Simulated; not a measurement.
Pt:
```xyz
1
Lattice="2.5816 0.0000 0.0000 -1.2908 2.2357 0.0000 0.0000 0.0000 26.0000" Properties=species:S:1:pos:R:3 pbc="T T F"
Pt     0.0000     0.0000    13.0000
```
The layer is periodic in x and y and isolated along z.

Relaxed with r²SCAN+D4.

Q: All from r²SCAN+D4 (plane waves, PAW), unless another level is named. Give the electronic character.

A: metallic.

Q: Predict the work function.

A: 6.61 eV.

Q: What about the gap with spin–orbit coupling?

A: none.

Space group P6/mmm (flat triangular-type). The layer was typed in or built on a layer type; whether it exists free-standing was not checked. It is flat by the symmetry kept. The cell was relaxed with r²SCAN+D4 under the symmetry of its start; its stability against distortions is not shown here. The workflow began spin-polarised and lost its moments. The cell computed holds one atom, so no antiferromagnetic order was within reach. The pairwise dispersion correction was not fitted to metals. Scalar-relativistic: spin–orbit coupling is off unless named, which matters more the heavier the elements.

Potentials: the later of the program's two PAW sets.
